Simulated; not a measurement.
# Layered crystals: stiff sheets, soft stacks

In a layered crystal C₃₃ measures how stiffly the sheets hold together, C₄₄ how easily they slide, and C₁₁/C₃₃ how unlike sound travels along and across them.

The reference row is hexagonal BN. Hexagonal and trigonal crystals, c along the stacking.

**Data**

Computed with a plane-wave PAW program. C₁₁, C₃₃, C₄₄: PBE with a dispersion term, elastic tensor; density: PBE, relaxed cell. The D3 dispersion term is added in values of the rows As, Sb, hexagonal BN, graphite, PtTe2.

Working rules: anisotropy = C₁₁/C₃₃; longitudinal speed in the plane = √(C₁₁/ρ); longitudinal speed along c = √(C₃₃/ρ); transverse speed along c = √(C₄₄/ρ).

| crystal | C₁₁ (GPa) | C₃₃ (GPa) | C₄₄ (GPa) | density (g/cm³) | C₁₁/C₃₃ | in-plane speed (km/s) | cross-plane speed (km/s) | shear speed along c (km/s) |
|---|---|---|---|---|---|---|---|---|
| As (R-3m) | 143 | 56.1 | 52.2 | 5.96 | 2.5 | 4.9 | 3.1 | 2.96 |
| Sb (R-3m) | 94.5 | 50.6 | 41.4 | 6.79 | 1.9 | 3.7 | 2.7 | 2.47 |
| hexagonal BN, reference | 878 | 27.9 | 4.61 | 2.29 | 31 | 19.6 | 3.5 | 1.42 |
| graphite | 1040 | 30.4 | 3.46 | 2.24 | 34 | 21.5 | 3.7 | 1.24 |
| PtTe2 (P-3m1) | 165 | 78.6 | 48.4 | 10.33 | 2.1 | 4.0 | 2.8 | 2.16 |

Runs started from generated or typed cells of the structure named: As; Sb; hexagonal BN; graphite. Spin–orbit coupling is left out unless named.

**Worked example**

Worked for As:

anisotropy: 143/56.1 = 2.5; in-plane speed: √(143/5.96) = 4.9 km/s; cross-plane speed: √(56.1/5.96) = 3.1 km/s; shear speed along c: √(52.2/5.96) = 2.96 km/s.

For hexagonal BN, step by step:

- anisotropy: 878/27.9 = 31
- in-plane speed: √(878/2.29) = 19.6 km/s
- cross-plane speed: √(27.9/2.29) = 3.5 km/s
- shear speed along c: √(4.61/2.29) = 1.42 km/s

**Result**

Ranking by anisotropy, highest first: graphite (34 ± 4.2) ≈ hexagonal BN (31 ± 3.8), As (2.5 ± 0.31) ≈ PtTe2 (2.1 ± 0.26) ≈ Sb (1.9 ± 0.23). The ± follows from allowances picked for this note (C₁₁ 5 %, C₃₃ 5 %, 10 % for the model), carried to first order and added in quadrature; ≈ joins neighbours closer than their two ± added in quadrature. At the edge of that rule, so that a last digit could turn the call: As and PtTe2.

The trade-off between high C₁₁ and low C₄₄ leaves these rows undominated: graphite (1040, 3.46). The reference is off the front.

**Caveats**

C₃₃ and C₄₄ depend strongly on the dispersion correction. Where several phases of a formula are at hand, those over 0.1 eV/atom above the lowest were not drawn (by r²SCAN where it compared them, else by the largest value; a layered or molecular lowest phase counts only with a dispersion term); other phases could lie lower still. Values belong to the structures named, which need not be the stable ones; other polymorphs differ. Rows were sampled with a lean to familiar crystals, related or not, whatever their agreement with measurement; tables with many equal figures were not kept. Limits of the draw: C₄₄ over 0.3 GPa; no unfamiliar magnets, and cubic perovskites only if shown or known to be stable. As a rule kept out of such tables: 4f compounds, open-shell compounds run without a Hubbard term, cells found unstable in the tests at hand, cells close to a higher symmetry, and runs set to a pressure or over 12 % in volume from the crystal's fullest run.
